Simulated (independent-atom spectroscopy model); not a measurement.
Model calculation of the refractive index n = 1 − δ + i β from Henke atomic scattering factors, independent atoms; the tables cover 30 eV to 30 keV.

The intended calculation: ZrBr₂, density 4.887 g/cm³, photon energy 929.7 eV.

Q: The run returned δ = 8.101e-05 and β = 2.010e-05. What was wrong with the input?

A: The density was typed ten times too small, and δ and β scale with it. The sound input gives δ = 8.101e-04 and β = 2.010e-04. The typed input was:

```yaml
formula: ZrBr2
density: 0.4887   # g/cm3
photon_energy: 929.7   # eV
```
